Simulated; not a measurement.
InPt$_{3}$C (anti-perovskite, Pm-3m) at seven volumes, DFT-r²SCAN with PAW potentials, scaled uniformly. One row is withheld.

```csv
V (Å³/atom),P (GPa)
13.702,25.15
14.154,15.21
14.605,6.92
15.057,0.00
15.509,-5.76
15.961,-10.55
16.412,?
```

Question: Fit the shown pressures and predict the withheld one.

Answer: Third-order Birch–Murnaghan: P = (3/2)B₀(x^(7/2) − x^(5/2))[1 + (3/4)(B′ − 4)(x − 1)] with x = (V₀/V)^(2/3). Least squares on the six rows gives V₀ = 15.058 Å³/atom, B₀ = 209.9 GPa, B′ = 5.06. At V = 16.412, x = 0.9442 and P = -14.54 GPa. The run itself gave -14.51 GPa.

The start of the workflow was typed in or built on a structure type; neither database checked (COD, Materials Project) lists it. Whether it is the stable phase at ambient conditions was not checked. The cell was relaxed with r²SCAN under the symmetry of its start; its stability against distortions is not shown here. No spin polarisation was allowed. Its formation energy is positive at this level, so the cell may be metastable or incomplete. Spin–orbit coupling is left out wherever it is not named.

Potentials: the earlier of the program's two PAW sets. The files were generated under PBE; for other functionals the program regenerates the frozen cores, and for LDA and PBEsol the local potential too.
